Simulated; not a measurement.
### Question
Si in space group Ia-3 (No. 206; Si on 16c) is relaxed with DFT-PBE with PAW potentials. What lattice parameters of the conventional cell result?

### Answer
a = 6.660 Å.

### Question
Give the free coordinates with the occupied sites.

### Answer
In one choice of origin and axes:

```tsv
atom	site	symmetry	x	y	z
Si	16c	.3.	0.1013	0.1013	0.1013
```

### Question
Is it a metal or does it have a gap at this level?

### Answer
No gap at this level.

The workflow started from an entry of the Crystallography Open Database (COD), which files this formula under 3 space groups. It is not the phase usual at ambient conditions (space group No. 227). Symmetry was held in the PBE relaxation; its stability against distortions is not shown here.

Potentials: the later of the program's two PAW sets.
